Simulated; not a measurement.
With PBE (plane waves, PAW), HfS in the hexagonal phase (P-6m2; Hf on 1a, S on 1f) relaxes to a = 3.397 Å, c = 3.453 Å. Hf has 6 nearest neighbours from 2.61 Å (trigonal prismatic); S has 6 nearest neighbours from 2.61 Å (trigonal prismatic). Its formation energy from the elements is -1.50 eV/atom, with no fitted shifts.

Electronic character: metallic (no gap).

The workflow started from a Materials Project entry (that database holds measured and hypothetical structures alike); the Crystallography Open Database copy checked does not list it. Whether it is the stable phase at ambient conditions was not checked. The PBE relaxation kept the symmetry of its start; its stability against distortions is not shown here. No spin polarisation was allowed. A small band overlap can be real or an error of a semilocal functional. The references are the lowest solids computed at this level, not always the standard phases. Scalar-relativistic: spin–orbit coupling is off unless named, which matters more the heavier the elements.

Potentials: the later of the program's two PAW sets.
